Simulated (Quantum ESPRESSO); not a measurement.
BiTeI is taken in the trigonal space group P3m1 (No. 156), Pearson symbol hP3. Cell: a = b = 4.396 Å, c = 7.223 Å, α = β = 90.00°, γ = 120.00°. Te on 1a is coordinated by 3 Bi at 3.051 Å (trigonal pyramidal). I on 1c is surrounded by 3 Bi at 3.289 Å (trigonal pyramidal). Bi on 1b is surrounded by 3 Te at 3.051 Å and 3 I at 3.289 Å (octahedral). (Neighbours: up to the widest gap in distance over summed covalent radii, below 1.35, at either atom; cation-cation contacts left out.)

The geometry is that of Materials Project entry mp-22965, symmetrised and not relaxed again.

Q: What does LDA (Quantum ESPRESSO, PseudoDojo norm-conserving, 82 Ry, scalar-relativistic) give for the electronic structure near the Fermi level?

A: The LDA gap is indirect, 1.15 eV, from 82 % of the way from H to A to A; the smallest direct gap is 1.25 eV. Another valence extremum on the path lies within 0.02 eV, too close to call. Spin-orbit coupling is left out; with 6p states at a band edge it can lower the gap by many tenths of an eV, most of a small gap.

The distance between layers or molecules is the database entry's, not relaxed here. Functionals without dispersion can leave it too large, which widens gaps and weakens the response across layers: the numbers belong to this cell.
